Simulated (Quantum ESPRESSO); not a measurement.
**Electric field gradients in Te**

```
Te
1.0
    4.61821     0.00000     0.00000
   -2.30910     3.99949     0.00000
    0.00000     0.00000     5.88511
Te
3
Direct
  0.00000   0.25573   0.33333
  0.74427   0.74427   0.00000
  0.25573   0.00000   0.66667
```
The cell comes from the Materials Project (a computed structure). It is Te in P3₂21. Stability against distortions was not tested. Forces on the atoms reach 0.29 eV/Å at this level.

Computed: field gradients by a PBE PAW density (pw.x of a modified build of Quantum ESPRESSO, JTH datasets) with the all-electron reconstruction of Petrilli and co-workers, 20 Ha, k-mesh 6×6×4 through Γ.

```
site                site symmetry  Vzz (10²¹ V/m²)   η_Q  ∣C_Q∣ (MHz)
------------------  -------------  ---------------  ----  -----------
Te (atoms 1, 2, 3)              2           -60.58  0.30            –
```

Convention: |Vzz| is the largest principal value, η_Q = (Vxx − Vyy)/Vzz, |C_Q| = |eQVzz/h|. Cores are frozen. Te had no test against all-electron runs. Spin–orbit coupling is left out, a limit on Te.
